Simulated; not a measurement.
NaNbO₃ (space group P4/mbm)

```
CELL_PARAMETERS angstrom
      5.47795     0.00000     0.00000
      0.00000     5.47795     0.00000
      0.00000     0.00000     3.96065
ATOMIC_POSITIONS crystal
  Na 0.00000 0.50000 0.50000
  Na 0.50000 0.00000 0.50000
  Nb 0.50000 0.50000 0.00000
  Nb 0.00000 0.00000 0.00000
  O  0.80346 0.69654 0.00000
  O  0.19654 0.30346 0.00000
  O  0.30346 0.80346 0.00000
  O  0.69654 0.19654 0.00000
  O  0.00000 0.00000 0.50000
  O  0.50000 0.50000 0.50000
```

The slice is a (-1 1 0) plane (indices of the conventional cell) through the point (0.500, 0.500, 0.500) (fractional), spanned by u = [001] and v = [110] in vectors of this cell: u (3.96 Å) and v (7.75 Å, at 90° to u). It covers one period; positions are fractions (u, v).

The numbers are results of r2SCAN (plane waves to 500 eV, PAW, scalar-relativistic), not measurements. k mesh 6×6×8. These are valence fields of a PAW run, semicore shells included where kept as valence: close to a nucleus they are smooth pseudo fields. NaNbO3 is run without spin polarisation. NaNbO3 was relaxed with its symmetry unable to fall. This is one of several known forms of NaNbO3; the measured ambient cells at hand have space group No. 57.

Three fields on this plane, each scaled to ten steps between its own extremes (0 low, 9 high; the total valence density on a logarithmic scale, the potential cut 8 eV below its top; x marks points blanked near nuclei; v = 0 in the bottom row):

Map A
```
|xxx54xxxxx45xx|
|xxx32xxxxx23xx|
|99720245420279|
|65201233321025|
|100158xxx85100|
|00038xxxxx8300|
|00048xxxxx8400|
|00038xxxxx8300|
|100158xxx85100|
|65201233321025|
|99720245420279|
|xxx32xxxxx23xx|
|xxx54xxxxx45xx|
|xxx55xxxxx55xx|
|xxx54xxxxx45xx|
|xxx32xxxxx23xx|
|99720245420279|
|65201233321025|
|100158xxx85100|
|00038xxxxx8300|
|00048xxxxx8400|
|00038xxxxx8300|
|100158xxx85100|
|65201233321025|
|99720245420279|
|xxx32xxxxx23xx|
|xxx54xxxxx45xx|
|xxx55xxxxx55xx|
```

Map B
```
|xxx00xxxxx00xx|
|xxx00xxxxx00xx|
|77740000000477|
|99974000004799|
|999874xxx47899|
|99998xxxxx8999|
|99998xxxxx8999|
|99998xxxxx8999|
|999874xxx47899|
|99974000004799|
|77740000000477|
|xxx00xxxxx00xx|
|xxx00xxxxx00xx|
|xxx00xxxxx00xx|
|xxx00xxxxx00xx|
|xxx00xxxxx00xx|
|77740000000477|
|99974000004799|
|999874xxx47899|
|99998xxxxx8999|
|99998xxxxx8999|
|99998xxxxx8999|
|999874xxx47899|
|99974000004799|
|77740000000477|
|xxx00xxxxx00xx|
|xxx00xxxxx00xx|
|xxx00xxxxx00xx|
```

Map C
```
|xxx14xxxxx41xx|
|xxx27xxxxx72xx|
|00015995995100|
|00012332332100|
|000001xxx10000|
|00000xxxxx0000|
|00000xxxxx0000|
|00000xxxxx0000|
|000001xxx10000|
|00012332332100|
|00015995995100|
|xxx27xxxxx72xx|
|xxx14xxxxx41xx|
|xxx00xxxxx00xx|
|xxx14xxxxx41xx|
|xxx27xxxxx72xx|
|00015995995100|
|00012332332100|
|000001xxx10000|
|00000xxxxx0000|
|00000xxxxx0000|
|00000xxxxx0000|
|000001xxx10000|
|00012332332100|
|00015995995100|
|xxx27xxxxx72xx|
|xxx14xxxxx41xx|
|xxx00xxxxx00xx|
```

**Question.** Assign the maps to these fields: density of the lowest conduction band (whole band as if filled, smooth part); electron localisation function (ELF); electrostatic potential energy of an electron, from the cell's mean.

**Answer.** A is the electron localisation function (ELF); B is the electrostatic potential energy of an electron, from the cell's mean; C is the density of the lowest conduction band (whole band as if filled, smooth part).
